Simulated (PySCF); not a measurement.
**What different calculations give for MoO3 (SMILES [O]=[Mo](=[O])=[O])**

```json
[
 {"quantity": "dipole moment", "value": "4.85 D", "level": "B3LYP/def2-TZVPD, PySCF", "conditions": "[1]"},
 {"quantity": "dipole moment", "value": "4.63 D", "level": "PBE/def2-TZVPD, PySCF", "conditions": "[1]"},
 {"quantity": "dipole moment", "value": "4.81 D", "level": "r2SCAN/def2-TZVPD, PySCF", "conditions": "[2]"},
 {"quantity": "highest occupied level", "value": "-8.86 eV", "level": "B3LYP/def2-TZVPD, PySCF", "conditions": "[1]"},
 {"quantity": "highest occupied level", "value": "-7.48 eV", "level": "PBE/def2-TZVPD, PySCF", "conditions": "[1]"},
 {"quantity": "highest occupied level", "value": "-7.82 eV", "level": "r2SCAN/def2-TZVPD, PySCF", "conditions": "[2]"},
 {"quantity": "mean static polarisability", "value": "44.1 bohr³", "level": "B3LYP/def2-TZVPD, PySCF", "conditions": "[1]"},
 {"quantity": "mean static polarisability", "value": "45.2 bohr³", "level": "PBE/def2-TZVPD, PySCF", "conditions": "[1]"},
 {"quantity": "mean static polarisability", "value": "43.1 bohr³", "level": "r2SCAN/def2-TZVPD, PySCF", "conditions": "[2]"},
 {"quantity": "orbital gap", "value": "3.68 eV", "level": "B3LYP/def2-TZVPD, PySCF", "conditions": "[1]"},
 {"quantity": "orbital gap", "value": "1.98 eV", "level": "PBE/def2-TZVPD, PySCF", "conditions": "[1]"},
 {"quantity": "orbital gap", "value": "2.59 eV", "level": "r2SCAN/def2-TZVPD, PySCF", "conditions": "[2]"}
]
```

[1] gas phase, geometry B3LYP-D3(BJ)/def2-TZVP. [2] gas phase, geometry PBE0-D3(BJ)/def2-TZVP.

Levels differ between rows, so values are not all on one footing.
